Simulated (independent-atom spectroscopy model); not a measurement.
X-ray reflectivity of Co / Si

Simulated: specular X-ray reflectivity by Parratt recursion with Névot-Croce roughness and Henke factors; no beam divergence or background; θ is the grazing angle of incidence, not 2θ. Photon energy 10000 eV; layers from the top.

```
layer  density (g/cm³)  thickness (nm)  roughness of its top (nm)
   Co             7.88            37.5                       0.61
   Si             2.33       substrate                       0.87
```

(θ (°), log₁₀ R): (0.070, -0.02), (0.090, -0.03), (0.110, -0.03), (0.130, -0.04), (0.150, -0.05), (0.170, -0.05), (0.190, -0.06), (0.210, -0.08), (0.230, -0.09), (0.250, -0.11), (0.270, -0.14), (0.290, -0.20), (0.310, -0.35), (0.330, -0.64), (0.350, -0.85), (0.370, -1.19), (0.390, -1.10), (0.410, -1.44), (0.430, -1.68), (0.450, -1.47), (0.470, -1.67), (0.490, -2.16), (0.510, -1.92), (0.530, -1.83), (0.550, -2.15), (0.570, -2.56), (0.590, -2.23), (0.610, -2.16), (0.630, -2.47), (0.650, -2.90), (0.670, -2.57), (0.690, -2.45), (0.710, -2.68), (0.730, -3.17), (0.750, -2.96), (0.770, -2.74), (0.790, -2.86), (0.810, -3.30), (0.830, -3.37), (0.850, -3.06), (0.870, -3.06), (0.890, -3.37), (0.910, -3.71), (0.930, -3.43), (0.950, -3.29), (0.970, -3.46), (0.990, -3.86), (1.010, -3.84), (1.030, -3.59), (1.050, -3.61), (1.070, -3.90), (1.090, -4.17), (1.110, -3.95), (1.130, -3.83), (1.150, -3.97), (1.170, -4.30), (1.190, -4.34), (1.210, -4.13), (1.230, -4.13), (1.250, -4.35)

The reflectivity stays below one half from 0.31° on. Away from its ends the grid shows 11 minima deeper than 0.02 in log₁₀ R, and log₁₀ R is -4.4 at 1.25°.
